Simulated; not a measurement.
Each is relaxed and computed with LDA in a plane-wave PAW code. Which is the only metal?
A. WC, rock salt
B. GaN, rock salt
C. CaS, rock salt
D. MgO, rock salt

A, WC, rock salt. WC: metal; CaS: gap 1.97 eV (indirect); GaN: gap 0.59 eV (indirect); MgO: gap 5.03 eV (direct). Not the usual ambient phase: WC, rock salt; GaN, rock salt. All cells were relaxed under the symmetry of their starts (and spin orders); stability against distortions was not tested throughout. Rows with no word on spin ran without spin polarisation. Spin–orbit coupling is left out wherever it is not named.

Potentials: the later of the program's two PAW sets.
